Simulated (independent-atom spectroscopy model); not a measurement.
X-ray reflectivity of SrTiO₃ / Nb₂O₅ / Nb / Al₂O₃

Simulated: specular X-ray reflectivity by Parratt recursion with Névot-Croce roughness and Henke factors; no beam divergence or background; θ is the grazing angle of incidence, not 2θ. Photon energy 10000 eV; layers from the top.

| layer | density (g/cm³) | thickness (nm) | roughness of its top (nm) |
| --- | --- | --- | --- |
| SrTiO₃ | 4.86 | 3.22 | 0.96 |
| Nb₂O₅ | 4.38 | 7.93 | 0.14 |
| Nb | 8.33 | 3.48 | 0.54 |
| Al₂O₃ | 3.95 | substrate | 0.64 |

(θ (°), log₁₀ R): (0.100, -0.01), (0.150, -0.02), (0.200, -0.04), (0.250, -0.23), (0.300, -1.33), (0.350, -1.44), (0.400, -1.19), (0.450, -1.43), (0.500, -2.07), (0.550, -2.76), (0.600, -2.32), (0.650, -2.25), (0.700, -2.49), (0.750, -3.02), (0.800, -3.88), (0.850, -3.81), (0.900, -3.68), (0.950, -3.91), (1.000, -4.47), (1.050, -5.25), (1.100, -5.43), (1.150, -5.44), (1.200, -5.06), (1.250, -4.75), (1.300, -4.67), (1.350, -4.80), (1.400, -5.05), (1.450, -5.13), (1.500, -5.01), (1.550, -4.95), (1.600, -5.03), (1.650, -5.26), (1.700, -5.65), (1.750, -6.16), (1.800, -6.42), (1.850, -6.29), (1.900, -6.23), (1.950, -6.29), (2.000, -6.43), (2.050, -6.57)

The reflectivity stays below one half from 0.3° on. Away from its ends the grid shows 6 minima deeper than 0.02 in log₁₀ R, and log₁₀ R is -6.6 at 2.05°.
